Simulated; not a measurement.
Values for one crystal, relaxed and computed with an electronic-structure code at the HSE06 level (PAW); other levels are named.

- Volume per atom: 10.37 Å³
- Band gap: 5.62 eV (direct)
- Bulk modulus (Birch–Murnaghan fit): 212 GPa
- Conduction-band minimum: at Γ
- Valence-band maximum: at Γ
- Pressure derivative B′: 3.8

Which of these materials gives this?
(A) MgS, P4_2/mmc (Mg on 2c, S on 2e)
(B) AlN, wurtzite
(C) GaN, P6_222 (Ga on 3d, N on 3c)
(D) Mg2Ge, anti-fluorite

B, AlN, wurtzite

Space group P6_3mc (wurtzite). The HSE06 relaxation kept the symmetry of its start. The hybrid was solved on a coarse mesh, the path and, where they were found, the r²SCAN edge points; its band edges are the extreme levels among these.

Potentials: the later of the program's two PAW sets.
